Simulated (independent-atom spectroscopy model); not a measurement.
# Hf₂SbP: ion backscattering

Material: Hf₂SbP, density 10.341 g/cm³ (from a DFT-relaxed cell). Simulated ion backscattering from a thin film (Rutherford cross sections with L'Ecuyer screening, mean atomic weights, no energy loss or resonances); ideal resolution, and atoms about as light as the ion give no peak.

Conditions: 2 MeV ⁴He ions, scattering angle 165°.

| energy (keV) | assignment | relative intensity | kinematic factor | cross section (b/sr) |
| --- | --- | --- | --- | --- |
| 1200 | P | 2.1 | 0.5999 | 0.292 |
| 1757 | Sb | 25.2 | 0.8787 | 3.45 |
| 1831 | Hf | 100.0 | 0.9156 | 6.84 |

**Question.** How do the shares of the listed intensity compare with the atomic fractions?

**Answer.** Hf: 78.5 % of the intensity, 50.0 % of the atoms; Sb: 19.8 % of the intensity, 25.0 % of the atoms; P: 1.7 % of the intensity, 25.0 % of the atoms. The Rutherford cross section grows roughly as Z².
